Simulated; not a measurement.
Bi:
```cif
data_Bi6
_chemical_formula_sum 'Bi6'
_space_group_name_H-M_alt 'R-3m :H'
_space_group_IT_number 166
_space_group_name_Hall '-R 3 2"'
_cell_length_a 4.52528
_cell_length_b 4.52528
_cell_length_c 11.65090
_cell_angle_alpha 90.000
_cell_angle_beta 90.000
_cell_angle_gamma 120.000
loop_
_atom_site_label
_atom_site_type_symbol
_atom_site_symmetry_multiplicity
_atom_site_Wyckoff_symbol
_atom_site_fract_x
_atom_site_fract_y
_atom_site_fract_z
_atom_site_occupancy
Bi1 Bi 6 c 0.00000 0.00000 0.23667 1
```
(The calculation used a cell of 2 atoms; values per cell refer to that cell.)

Relaxed with PBEsol.

### Question
Which orbitals make up the states near the Fermi level in DFT-PBEsol with PAW potentials?

### Answer
Within 0.5 eV of the Fermi level: Bi 6p 88 %, Bi 6s 9 %. Projections are on Löwdin-orthogonalised atomic valence shells; empty p or d shells of many metals are not among them.

### Question
Tabulate the density of states.

### Answer
States/eV per cell of 2 atoms, in 0.25 eV bins, energy from the Fermi level.

| E (eV) | total | Bi 6p | Bi 6s |
|---|---|---|---|
| -7.85 | 0.11 | 0.01 | 0.11 |
| -7.60 | 0.06 | 0.00 | 0.06 |
| -7.35 | 0.00 | 0.00 | 0.00 |
| -7.10 | 0.00 | 0.00 | 0.00 |
| -6.85 | 0.00 | 0.00 | 0.00 |
| -6.60 | 0.00 | 0.00 | 0.00 |
| -6.35 | 0.00 | 0.00 | 0.00 |
| -6.10 | 0.00 | 0.00 | 0.00 |
| -5.85 | 0.00 | 0.00 | 0.00 |
| -5.60 | 0.00 | 0.00 | 0.00 |
| -5.35 | 0.00 | 0.00 | 0.00 |
| -5.10 | 0.00 | 0.00 | 0.00 |
| -4.85 | 0.13 | 0.13 | 0.00 |
| -4.60 | 0.48 | 0.47 | 0.01 |
| -4.35 | 0.70 | 0.69 | 0.01 |
| -4.10 | 0.82 | 0.80 | 0.02 |
| -3.85 | 0.92 | 0.89 | 0.02 |
| -3.60 | 1.06 | 1.02 | 0.03 |
| -3.35 | 1.24 | 1.19 | 0.04 |
| -3.10 | 1.56 | 1.50 | 0.05 |
| -2.85 | 1.68 | 1.62 | 0.05 |
| -2.60 | 1.68 | 1.60 | 0.06 |
| -2.35 | 1.66 | 1.57 | 0.07 |
| -2.10 | 1.64 | 1.55 | 0.07 |
| -1.85 | 1.64 | 1.54 | 0.08 |
| -1.60 | 1.66 | 1.55 | 0.08 |
| -1.35 | 1.61 | 1.50 | 0.09 |
| -1.10 | 1.60 | 1.49 | 0.09 |
| -0.85 | 1.52 | 1.39 | 0.10 |
| -0.60 | 1.35 | 1.22 | 0.10 |
| -0.35 | 0.88 | 0.78 | 0.07 |
| -0.10 | 0.19 | 0.17 | 0.02 |
| 0.15 | 0.15 | 0.13 | 0.02 |
| 0.40 | 0.75 | 0.66 | 0.07 |
| 0.65 | 1.57 | 1.40 | 0.12 |
| 0.90 | 1.38 | 1.24 | 0.10 |
| 1.15 | 1.22 | 1.10 | 0.07 |
| 1.40 | 1.15 | 1.05 | 0.06 |
| 1.65 | 1.12 | 1.02 | 0.06 |
| 1.90 | 1.12 | 1.02 | 0.05 |
| 2.15 | 1.14 | 1.03 | 0.05 |
| 2.40 | 1.25 | 1.09 | 0.04 |
| 2.65 | 1.78 | 1.33 | 0.04 |
| 2.90 | 1.50 | 1.21 | 0.03 |
| 3.15 | 1.13 | 1.01 | 0.02 |
| 3.40 | 1.18 | 1.00 | 0.02 |
| 3.65 | 1.57 | 1.14 | 0.02 |
| 3.90 | 1.28 | 0.92 | 0.02 |
| 4.15 | 1.00 | 0.74 | 0.01 |
| 4.40 | 1.47 | 0.80 | 0.01 |
| 4.65 | 1.87 | 0.84 | 0.01 |

The PBEsol relaxation kept the symmetry of its start. Spin–orbit coupling is left out wherever it is not named.

Potentials: the earlier of the program's two PAW sets. The files were generated under PBE; for other functionals the program regenerates the frozen cores, and for LDA and PBEsol the local potential too.
